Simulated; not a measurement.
TiO$_{2}$:
```cif
data_O8Ti4
_chemical_formula_sum 'Ti4 O8'
_space_group_name_H-M_alt 'P 1'
_space_group_IT_number 1
_cell_length_a 6.40834
_cell_length_b 6.40834
_cell_length_c 6.40834
_cell_angle_alpha 94.942
_cell_angle_beta 94.942
_cell_angle_gamma 145.863
loop_
_space_group_symop_operation_xyz
  'x, y, z'
loop_
_atom_site_label
_atom_site_type_symbol
_atom_site_fract_x
_atom_site_fract_y
_atom_site_fract_z
_atom_site_occupancy
Ti1 Ti 0.70783 0.00421 0.71204 1
Ti2 Ti 0.29217 0.99579 0.28796 1
Ti3 Ti 0.99579 0.70783 0.70361 1
Ti4 Ti 0.00421 0.29217 0.29639 1
O1 O 0.50150 0.15112 0.65263 1
O2 O 0.49850 0.84888 0.34737 1
O3 O 0.84888 0.50150 0.35038 1
O4 O 0.15112 0.49850 0.64962 1
O5 O 0.83812 0.84064 0.67876 1
O6 O 0.16188 0.15936 0.32124 1
O7 O 0.15936 0.83812 0.99748 1
O8 O 0.84064 0.16188 0.00252 1
```

Relaxed with PBEsol. Plane-wave PAW PBEsol gives a gap of 1.62 eV.

Question: What gap does HSE06 give on the same cell (PAW)?

Answer: 3.07 eV, 1.45 eV more. The hybrid was solved on a coarser mesh and at special points; its gap is the smallest among all of these.

| k | v1 PBEsol | c1 PBEsol | v1 HSE06 | c1 HSE06 |
|---|---|---|---|---|
| Γ | -0.71 | 1.62 | -0.77 | 3.07 |
| M | 0.00 | 2.90 | … | … |
| X | -0.68 | 2.30 | … | … |
| P | -0.20 | 2.64 | … | … |
| Z | -0.31 | 2.67 | … | … |
| N | -0.37 | 2.88 | -0.42 | 4.39 |

Question: Top valence (v1) and lowest conduction level (c1) in eV from each method's valence maximum (which need not be a listed point): supply the withheld HSE06 values.

Answer: 
- M, v1 HSE06: 0.00
- M, c1 HSE06: 4.45
- Z, v1 HSE06: -0.33
- Z, c1 HSE06: 4.19
- X, v1 HSE06: -0.73
- X, c1 HSE06: 3.78
- P, v1 HSE06: -0.25
- P, c1 HSE06: 4.16

Cost on shared cores: the PBEsol run (SCF on a 8×8×8 mesh, then bands and DOS) roughly 4 core-minutes, the HSE06 run (SCF on 5×5×5, then a few points) around 30 core-minutes (rough); the tasks are unlike.

Space group I4/m. The first step of the workflow began from a Materials Project structure, measured or hypothetical; the Crystallography Open Database copy checked does not list it. It is not the phase usual at ambient conditions (space group No. 61, 136, 141). The cell lies within 0.15 Å of space group I4/mmm, so the lower symmetry may be a remainder of the relaxation. The cell was relaxed with PBEsol under the symmetry of its start; whether a distortion lowers the energy is not shown. No spin polarisation was allowed.

Potentials: the later of the program's two PAW sets.
